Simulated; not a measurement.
# Fields on a plane of YAl3 (space group R-3m)

```yaml
crystal:
  lattice:
    - [3.03184, 1.75043, 6.96692]
    - [-3.03184, 1.75043, 6.96692]
    - [0.00000, -3.50087, 6.96692]
  atoms:
    - { symbol: Y, position: [0.78136, 0.78136, 0.78136] }
    - { symbol: Y, position: [0.21864, 0.21864, 0.21864] }
    - { symbol: Y, position: [0.00000, 0.00000, 0.00000] }
    - { symbol: Al, position: [0.70509, 0.70509, 0.25876] }
    - { symbol: Al, position: [0.29491, 0.29491, 0.74124] }
    - { symbol: Al, position: [0.25876, 0.70509, 0.70509] }
    - { symbol: Al, position: [0.74124, 0.29491, 0.29491] }
    - { symbol: Al, position: [0.70509, 0.25876, 0.70509] }
    - { symbol: Al, position: [0.29491, 0.74124, 0.29491] }
    - { symbol: Al, position: [0.50000, 0.50000, 0.00000] }
    - { symbol: Al, position: [0.00000, 0.50000, 0.50000] }
    - { symbol: Al, position: [0.50000, 0.00000, 0.50000] }
```

The slice is a (1 -1 0 2) plane (indices of the conventional cell) through the point (0.000, 0.000, 0.000) (fractional), spanned by u = [1 0 -1] and v = [010] in vectors of this cell: u (6.06 Å) and v (7.80 Å, at 90° to u). It covers one period; positions are fractions (u, v).

Atoms on it: Y at (0.00, 0.00); Al at (0.72, 0.68), 0.2 Å off the plane; Al at (0.28, 0.32), 0.2 Å off the plane; Al at (0.28, 0.68), 0.2 Å off the plane; Al at (0.72, 0.32), 0.2 Å off the plane; Al at (0.50, 0.00). No other atoms lie within 1 Å of the plane.

Level of theory: LDA (plane waves to 420 eV, PAW, scalar-relativistic). k mesh 8×8×8. These are valence fields of a PAW run, semicore shells included where kept as valence: close to a nucleus they are smooth pseudo fields. This structure of YAl3 comes from the Materials Project and wasn't matched to a measured cell, so whether it has been observed is unchecked. YAl3 is run without spin polarisation. YAl3 was relaxed with its symmetry unable to fall.

| v \ u | 0.00 | 0.12 | 0.25 | 0.38 | 0.50 | 0.62 | 0.75 | 0.88 |
|---|---|---|---|---|---|---|---|---|
| 0.90 | 0.2 | -0.4 | -0.8 | -0.7 | -0.7 | -0.7 | -0.8 | -0.4 |
| 0.80 | -0.9 | -0.8 | -0.7 | -0.7 | -0.7 | -0.7 | -0.7 | -0.8 |
| 0.70 | -0.9 | -0.7 | -1.1 | -0.8 | -0.6 | -0.8 | -1.1 | -0.7 |
| 0.60 | -0.9 | -0.7 | -0.8 | -0.7 | -0.7 | -0.7 | -0.8 | -0.7 |
| 0.50 | -1.0 | -0.8 | -0.7 | -0.8 | -0.9 | -0.8 | -0.7 | -0.8 |
| 0.40 | -0.9 | -0.7 | -0.8 | -0.7 | -0.7 | -0.7 | -0.8 | -0.7 |
| 0.30 | -0.9 | -0.7 | -1.1 | -0.8 | -0.6 | -0.8 | -1.1 | -0.7 |
| 0.20 | -0.9 | -0.8 | -0.7 | -0.7 | -0.7 | -0.7 | -0.7 | -0.8 |
| 0.10 | 0.2 | -0.4 | -0.8 | -0.7 | -0.7 | -0.7 | -0.8 | -0.4 |
| 0.00 | 0.5 | 0.2 | -0.8 | -0.7 | -1.2 | -0.7 | -0.8 | 0.2 |

Values: log₁₀ of the valence density in e/Å³. The scale is logarithmic, as a density can span decades between atoms and voids.

```tsv
v \ u	0.00	0.12	0.25	0.38	0.50	0.62	0.75	0.88
0.90	x	<0.0	5.9	0.8	x	0.8	5.9	<0.0
0.80	5.3	3.9	x	1.7	6.1	1.7	x	3.9
0.70	7.6	x	x	x	3.8	x	x	x
0.60	7.9	2.1	x	x	5.5	x	x	2.1
0.50	8.2	7.3	4.7	5.9	7.7	5.9	4.7	7.3
0.40	7.9	2.1	x	x	5.5	x	x	2.1
0.30	7.6	x	x	x	3.8	x	x	x
0.20	5.3	3.9	x	1.7	6.1	1.7	x	3.9
0.10	x	<0.0	5.9	0.8	x	0.8	5.9	<0.0
0.00	x	x	3.8	x	x	x	3.8	x
```

Values: electrostatic potential energy of an electron, from the cell's mean, in eV. Points within 1 Å of a nucleus are blanked (x), as the pseudised field means little there. Values under 0 eV are set to 0. The zero, the cell's mean, hangs on the PAW cores.
